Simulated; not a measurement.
An ordered 4-atom cell of Ca₂TeS on the rocksalt lattice (P4/mmm) (r2SCAN geometry), in the program:

```
S Ca Te
1.0
     4.29734    0.00000    0.00000
     0.00000    4.29734    0.00000
     0.00000    0.00000    6.07693
S Ca Te
1 2 1
Direct
  0.00000 0.00000 0.00000
  0.00000 0.00000 0.50000
  0.50000 0.50000 0.00000
  0.50000 0.50000 0.50000
```

G0W0@PBE with 422 empty bands, a screening cutoff of 140 eV and a 4×4×2 mesh (PAW, contour deformation) gives 3.270 eV over the mesh points, from a PBE gap of 1.772 eV; it sums over 443 bands with 403 plane waves in the screening and a wave cutoff of 420 eV. G0W0 here is at a finite number of bands, screening cutoff and k mesh, not at the basis limit. The calculation is spin-unpolarised, and the structure need not be a phase that has been made.

(1) Estimate the gap with potentials of the kind norm-conserving, with them a wave cutoff of 1120 eV.

(2) Estimate the gap with starting point LDA.

(3) Another run gave a Kohn-Sham gap of 1.772 eV and a G0W0 gap of 3.245 eV, summing over 443 bands with 403 plane waves in the screening and a wave cutoff of 420 eV. What was changed?

Results:

(1) 3.205 eV (-0.065 eV), from a Kohn-Sham gap of 1.772 eV.

(2) 3.185 eV (-0.085 eV), from a Kohn-Sham gap of 1.639 eV.

(3) Frequency model Godby-Needs pole. Only the quasiparticle gap differs.

No spin-orbit coupling is included; it can move band edges with weight on the heavy atoms by tenths of an eV.

Cost: 4 timed runs behind this (inputs of 4 atoms) took 3 to 6.8 min of wall time each, on 2 threads of Arm Neoverse V1. Launch command: `dft run input.yaml --threads 2 --pin off --max-ram 3686MiB --backend cpu --events-out ev --progress --plain --runs-dir out`. The hosts were shared, and the program was a development build.
